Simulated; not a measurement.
Input:

Input:
```yaml
crystal:
  lattice:
    - [0.0, 2.475, 2.475]
    - [2.475, 0.0, 2.475]
    - [2.475, 2.475, 0.0]
  atoms:
    - { symbol: Pb, position: [0.0, 0.0, 0.0] }
kpoints:
  mp_grid: { grid: [11, 11, 11] }
hamiltonian:
  xc: r2scan
  dispersion: d4
  pseudopotentials: { paw: { folder: ./paw }, kind: paw }
scf:
  occupations: { method: gaussian, width: 0.1 }
relax:
  f_tol: 0.02
  max_steps: 150
  cell: {}
output: { eigenvalues: true }
```

Output (shortened):

```
Pseudopotential: Pb, paw, valence charge 14
Functional definition: r2SCAN
Crystal: 1 atoms, lattice volume = 30.322 Å³
Basis set: ecut = 500 eV, 749 PW (Γ), exchange–correlation on 108×108×108 points (64 copies of the dense FFT grid, shifted against one another)
Bands: 11, of which v1, the nominal top of the filled ones, is band 7 counted from 1 (6 counted from 0)
Symmetry: 48 space group operations
Space group: Fm-3m (ITA 225), of the structure as read, at distance tolerance 3.1e-5 Å
k-points: 56 of 1331
iter 1 solved again at ethr=1.01e-4 eV; its pass at ethr=3.10e-3 eV (dr2=1.41e-2 eV) is discarded
SCF iter   1: F=—  HF=-11923.048191 eV  |F-HF|=—  |Δ(HF+E_count)|=         —  Δρ=7.20e-3  dr2=1.46e-2  dr2_τ=3.98e-4  ethr=1.01e-4  ⟨swp⟩=1.1  Hψ=5375  notcnv=0
preconditioner: auto → none
SCF iter   2: F=—  HF=-11923.048811 eV  |F-HF|=—  |Δ(HF+E_count)|=   6.20e-4  Δρ=4.78e-3  dr2=6.69e-3  dr2_τ=1.05e-4  ethr=1.01e-4  ⟨swp⟩=1.0  Hψ=616  notcnv=0
SCF iter   3: F=—  HF=-11923.052272 eV  |F-HF|=—  |Δ(HF+E_count)|=   3.46e-3  Δρ=7.35e-4  dr2=1.56e-4  dr2_τ=2.60e-6  ethr=4.78e-5  ⟨swp⟩=3.0  Hψ=1135  notcnv=0
SCF iter   4: F=—  HF=-11923.052585 eV  |F-HF|=—  |Δ(HF+E_count)|=   3.13e-4  Δρ=1.21e-4  dr2=2.35e-6  dr2_τ=1.38e-7  ethr=1.11e-6  ⟨swp⟩=2.1  Hψ=1126  notcnv=0
SCF iter   5: F=—  HF=-11923.052592 eV  |F-HF|=—  |Δ(HF+E_count)|=   6.94e-6  Δρ=4.19e-5  dr2=2.93e-7  dr2_τ=1.07e-8  ethr=1.68e-8  ⟨swp⟩=2.7  Hψ=1032  notcnv=0
SCF iter   6: F=-11923.052592 eV  HF=-11923.052592 eV  |F-HF|=1.73e-8  |Δ(HF+E_count)|=   3.85e-8  Δρ=1.07e-5  dr2=2.18e-8  dr2_τ=3.43e-10  ethr=7.14e-10  ⟨swp⟩=7.0  Hψ=3307  notcnv=0
SCF 1 converged in 6 iterations: F = -11923.052592 eV  dr2 = 2.18e-8
relax step   1: F+E_penalty+E_count = -11923.05259190 eV  Δ(F+E_penalty+E_count) = +0.000e0 eV  max|allowed force component| = 0.000e0 eV/Å  Δτ_max = 0.0000 Å  P = +0.433 GPa  Ω = 30.322 Å³  (6 SCF iters, dr2 threshold 1.00e-7 eV, accepted)
Crystal: 1 atoms, lattice volume = 30.622 Å³
iter 1 solved again at ethr=1.03e-7 eV; its pass at ethr=3.10e-3 eV (dr2=1.45e-5 eV) is discarded
SCF iter   1: F=—  HF=-11923.050858 eV  |F-HF|=—  |Δ(HF+E_count)|=         —  Δρ=1.14e-4  dr2=4.30e-6  dr2_τ=5.41e-4  ethr=1.03e-7  ⟨swp⟩=3.2  Hψ=5801  notcnv=0
preconditioner: auto → none
SCF iter   2: F=—  HF=-11923.052940 eV  |F-HF|=—  |Δ(HF+E_count)|=   2.08e-3  Δρ=5.35e-5  dr2=5.66e-7  dr2_τ=1.80e-8  ethr=3.07e-8  ⟨swp⟩=2.7  Hψ=1057  notcnv=0
SCF iter   3: F=-11923.052940 eV  HF=-11923.052940 eV  |F-HF|=1.78e-7  |Δ(HF+E_count)|=   4.38e-7  Δρ=2.11e-5  dr2=7.70e-8  dr2_τ=4.77e-9  ethr=7.14e-10  ⟨swp⟩=7.5  Hψ=3527  notcnv=0
SCF 2 converged in 3 iterations: F = -11923.052940 eV  dr2 = 7.70e-8
relax step   2: F+E_penalty+E_count = -11923.05294025 eV  Δ(F+E_penalty+E_count) = -3.484e-4 eV  max|allowed force component| = 0.000e0 eV/Å  Δτ_max = 0.0000 Å  P = -0.041 GPa  Ω = 30.622 Å³  energy of the carried Pulay correction = -1.627e-5 eV  (3 SCF …
Crystal: 1 atoms, lattice volume = 30.622 Å³
iter 1 solved again at ethr=4.34e-8 eV; its pass at ethr=3.10e-3 eV (dr2=6.08e-6 eV) is discarded
SCF iter   1: F=—  HF=-11923.052958 eV  |F-HF|=—  |Δ(HF+E_count)|=         —  Δρ=2.31e-5  dr2=8.56e-8  dr2_τ=1.43e-8  ethr=4.34e-8  ⟨swp⟩=3.1  Hψ=6256  notcnv=0
preconditioner: auto → none
SCF iter   2: F=—  HF=-11923.052957 eV  |F-HF|=—  |Δ(HF+E_count)|=   8.23e-7  Δρ=1.13e-5  dr2=2.06e-8  dr2_τ=1.06e-9  ethr=6.12e-10  ⟨swp⟩=2.8  Hψ=944  notcnv=0
SCF iter   3: F=—  HF=-11923.052957 eV  |F-HF|=—  |Δ(HF+E_count)|=   6.81e-8  Δρ=1.90e-6  dr2=8.26e-10  dr2_τ=4.20e-11  ethr=1.47e-10  ⟨swp⟩=3.0  Hψ=1020  notcnv=0
SCF iter   4: F=—  HF=-11923.052957 eV  |F-HF|=—  |Δ(HF+E_count)|=   1.51e-9  Δρ=2.95e-7  dr2=1.64e-11  dr2_τ=4.52e-13  ethr=5.90e-12  ⟨swp⟩=2.0  Hψ=1006  notcnv=0
SCF iter   5: F=-11923.052957 eV  HF=-11923.052957 eV  |F-HF|=7.28e-12  |Δ(HF+E_count)|=  8.55e-11  Δρ=3.50e-8  dr2=4.25e-13  dr2_τ=1.70e-14  ethr=1.00e-12  ⟨swp⟩=7.0  Hψ=3222  notcnv=0
SCF 3 converged in 5 iterations: F = -11923.052957 eV  dr2 = 4.25e-13
relax step   3: F+E_penalty+E_count = -11923.05295742 eV  Δ(F+E_penalty+E_count) = -1.717e-5 eV  max|allowed force component| = 0.000e0 eV/Å  Δτ_max = 0.0000 Å  P = -0.039 GPa  Ω = 30.622 Å³  stress off target by 3.89e-2 GPa  SCF on the basis re-selected at …
basis re-selected at this cell: Δ(F+E_penalty+E_count) = -1.717e-5 eV, ΔP = +0.002 GPa vs the last step
SCF converged after 5 iterations
Stability not checked: this state was not tested for a lower state beside it, because too few of the mixer's solves of this state at the end of the SCF gave a …
Free energy (F): -11923.052957 eV
Harris-Foulkes:  -11923.052957 eV  (|F-HF|=7.28e-12)
Internal energy: -11923.051394 eV  (E = F + TS)
E sigma→0 (E₀):  -11923.052176 eV
Entropy (-TS):   -0.001563 eV (-1.563 meV/atom)
Fermi energy:    11.045717 eV
--- Per-component energies (eV) ---
  E_band       = -44.550196
  E_kinetic    = 292.829112
  E_local      = -986.373981  (includes V_loc(G=0)·N_el)
  E_nonlocal   = 305.804759
  E_hartree    = 380.558571
  E_xc         = -193.296489
  E_vxc        = -151.260305  (∫ρ·V_xc dr)
  E_paw        = -10420.617077  (= ΣΔE_a)
  E_vpaw       = -277.683952  (= ΣTr[D̂ρ^β])
  E_aug_tail   = -0.000010  (compensation charges beyond the density's cutoff)
  E_vtau       = 11.017020  (kinetic-family band-sum trace: ∫τ·v_τ [+ j·A + Jᵃ·Aᵃ] dr)
  E_ewald      = -1302.785783
  E_disp       = -0.135798  (pairwise vdW)
  E_core_change = 0.965302  (= ΣΔE_core)
  E_smearing   = -0.001563  (= −TS)
  E_closure    =  0.000000  (closes the sum)
  Σ components = -11923.052957   (vs F -11923.052957, Δ=0.00e0)
  [band-id]    e_kinetic+e_local+e_nonlocal+2·e_hartree+e_vxc+e_vpaw+e_augmentation_tail+e_vtau = -44.550214   (vs E_band -44.550196, Δ=-1.80e-5)
--- Forces (eV/Å), atoms counted from 1 ---
  atom   1  Pb     0.00000000     0.00000000     0.00000000
  max |Σ_I F_I| component: 0.0 eV/Å
--- Stress (GPa, compression-positive) ---
       -0.038885       0.000000       0.000000
        0.000000      -0.038885       0.000000
        0.000000       0.000000      -0.038885
  P = ⅓ Tr σ = -0.0389 GPa (-0.389 kbar)
--- Band table (eV; the first three rows and the last of 56) ---
  k-point 0: bands = ["-6.8095", "-6.8095", "-6.8095", "-6.6674", "-6.6674", "-1.2789", "18.6098", "18.6098", "18.6098", "21.2979", "23.1220"]
  k-point 1: bands = ["-6.8099", "-6.7976", "-6.7976", "-6.6678", "-6.6678", "-1.1131", "16.8435", "18.4059", "18.4059", "20.9537", "23.8136"]
  k-point 2: bands = ["-6.8128", "-6.7765", "-6.7765", "-6.6576", "-6.6576", "-0.6159", "13.9168", "17.9296", "17.9296", "20.6176", "24.0897"]
  k-point 55: bands = ["-6.8148", "-6.7595", "-6.7122", "-6.6177", "-6.4980", "3.9816", "9.2475", "9.5868", "11.8414", "21.4006", "23.7454"]
--- Relaxed structure (2 steps of the walk, 2 accepted, 1 SCFs on fresh bases) ---
  F+E_penalty+E_count = -11923.05295742 eV   max|allowed force component| = 0.000e0 eV/Å   (the final SCF, on the basis selected at the relaxed cell)
  cell:  # Å, volume = 30.6220 Å³
    - [0.0, 2.4831396493552926, 2.4831396493552926]
    - [2.4831396493552926, 0.0, 2.4831396493552926]
    - [2.4831396493552926, 2.4831396493552926, 0.0]
  atoms:
    - { symbol: Pb, position: [0.0, 0.0, 0.0] }
```

Cost: very roughly 10 core-seconds on shared cores.

Symmetry was held in the r²SCAN+D4 relaxation. The pairwise dispersion correction was not fitted to metals. Spin–orbit coupling is left out wherever it is not named.

Potentials: the earlier of the program's two PAW sets. The files were generated under PBE; for other functionals the program regenerates the frozen cores, and for LDA and PBEsol the local potential too.

The program is a plane-wave DFT code.
